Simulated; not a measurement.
LaBi (rock salt)

```xyz
2
Lattice="0.0000 3.3304 3.3304 3.3304 0.0000 3.3304 3.3304 3.3304 0.0000" Properties=species:S:1:pos:R:3 pbc="T T T"
La     3.3304     3.3304     3.3304
Bi     0.0000     0.0000     0.0000
```

The volume is varied about the relaxed value V₀ at fixed cell shape. Symmetry pins the atoms to their sites.

These are PBE (plane waves to 420 eV, PAW, scalar-relativistic) values and carry that method's errors. k mesh 12×12×12 (Γ-centred), Fermi-Dirac smearing 0.05 eV. The energy includes the smearing's −TS. Compression counts positive. LaBi is run without spin polarisation. LaBi was relaxed with its symmetry unable to fall. Spin-orbit coupling is left out, though Bi is heavy. The zero of ΔE is the relaxed starting cell. The last digit holds for this mesh only.

| V (Å³/atom) | ΔE (meV/atom) |
|---|---|
| 33.246 | 65.4 |
| 34.169 | withheld |
| 35.093 | 14.9 |
| 36.016 | 3.5 |
| 36.940 | 0.0 |
| 37.863 | 3.3 |
| 38.787 | 12.5 |
| 39.710 | 27.0 |
| 40.634 | 46.1 |

### Question
Fit a third-order Birch-Murnaghan form (E₀, V₀, B₀, B₀′ free) to the given rows and predict ΔE at V = 34.169.

### Answer
Least squares on the 8 given rows: ΔE = E₀ + (9V₀B₀/16)·y²·[2 + (B₀′ − 4)y], y = (V₀/V)^(2/3) − 1, with V₀ = 36.938 Å³/atom, B₀ = 47.23 GPa (160.2 GPa = 1 eV/Å³; the term in eV is multiplied by 1000), B₀′ = 4.25, E₀ = 0.00 meV/atom; root-mean-square residual 0.03 meV/atom. At 34.169 the fit gives 35.1 meV/atom; the calculation gives 35.0 meV/atom, so the interpolation is off by 0.1 (+0.3 %). For the pressure the fit gives 4.3 GPa against the computed 4.3 GPa.

(Under strain, the slope of the energy per volume gives the stress and its curvature an elastic modulus.)
